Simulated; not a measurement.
Values for one crystal, relaxed and computed with an electronic-structure code at the PBE level (PAW); other levels are named.

Volume per atom: 18.77 Å³
Band gap: 0.24 eV (indirect)
Valence-band maximum: at Γ
Conduction-band minimum: at T (k = 0.000, 0.500, 0.500)
Smallest direct gap on the standard path: 0.36 eV
Bulk modulus (Birch–Murnaghan fit): 106 GPa
Hole effective mass: 0.30, 2.1, 2.1 mₑ (principal values)

Problem. Pick the material that matches.
A. AlN, rock salt
B. CoB3N3, P-62m (Pearson symbol hP14)
C. Ge3N4, P6_3/m (Ge on 6h, N on 2c, N on 6h)
D. LaN, Pnma (La on 4c, N on 4c)

Solution. D, LaN, Pnma (La on 4c, N on 4c)

The start of the workflow was typed in or built on a structure type; neither database checked (COD, Materials Project) lists it. COD files the formula under space group No. 225, so this cell is another polymorph or a model. Its standing as an ambient phase is unchecked. The cell was relaxed with PBE under the symmetry of its start; its stability against distortions is not shown here. Scalar-relativistic: spin–orbit coupling is off unless named, which matters more the heavier the elements.

Potentials: the earlier of the program's two PAW sets.
